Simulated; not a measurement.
## Is this SiB₄W stable against decomposition?

The calculation used DFT PBE, scalar-relativistic, plane waves, PAW. Settings: cutoff 420 eV, Γ-centred meshes spaced at most about 0.3 Å⁻¹, and about 0.25 Å⁻¹ or finer for metals (2π included), Gaussian smearing. No spin polarisation.

Formation energies are uncorrected and refer to the elements' standard structures at the same level.

Temperature and zero-point effects are left out. Spin–orbit coupling, which can matter for W, is left out.

The competitors are the elements and 12 reference phases of this chemical system (from databases or known types, among them B2W, B4W, B5W2, BW, BW2, Si2W, Si2W3, Si3W5), relaxed at the same level; other known phases may be missing.

The candidate was reached from: NaHoF4 type (P4/mmm).

```
Si B W
1.0
     2.92624    0.00000    0.00000
     0.00000    2.92624    0.00000
     0.00000    0.00000    6.64116
Si B W
1 4 1
Direct
  0.50000 0.50000 0.50000
  0.50000 0.00000 0.73859
  0.00000 0.50000 0.26141
  0.50000 0.00000 0.26141
  0.00000 0.50000 0.73859
  0.00000 0.00000 0.00000
```

Q: Is it stable, and against what?

A: Not stable. Its formation energy is 0.387 eV/atom. The lowest competing mixture at this composition is this:

```
phase         space group             source  share of atoms  ΔE_f (eV/atom)
 SiB3       Imma (No. 74)  Materials Project          0.5000          -0.040
  B2W  P6_3/mmc (No. 194)  Materials Project          0.4375          -0.338
 Si2W    I4/mmm (No. 139)  Materials Project          0.0625          -0.339
```

The mixture lies at -0.189 eV/atom, and the candidate lies 0.58 eV/atom above it. The candidate matches no cell in the subsets of the Crystallography Open Database and the Materials Project at hand. The margin is far too high for a likely synthesis.
